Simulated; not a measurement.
With PBE (plane waves, PAW), Ti2Cu in the MoSi2 or CaC2 type structure (I4/mmm) relaxes to a = 2.939 Å, c = 10.751 Å. Its formation energy from the elements is -0.12 eV/atom, with no fitted shifts.

Electronic character: metallic (no gap).

The first step of the workflow began from a Materials Project structure, measured or hypothetical; the Crystallography Open Database copy checked does not list it. With Ti and Cu taken as one species the cell has the higher symmetry I4/mmm, so it may be an ordered model of a mixed-site phase. Whether it is the stable phase at ambient conditions was not checked. The PBE relaxation kept the symmetry of its start; its stability against distortions is not shown here. The run is not spin-polarised. Axis ratios of metals converge slowly with the k-mesh, so a and c are less sure than the volume. The references are the lowest solids computed at this level, not always the standard phases.

Potentials: the later of the program's two PAW sets.
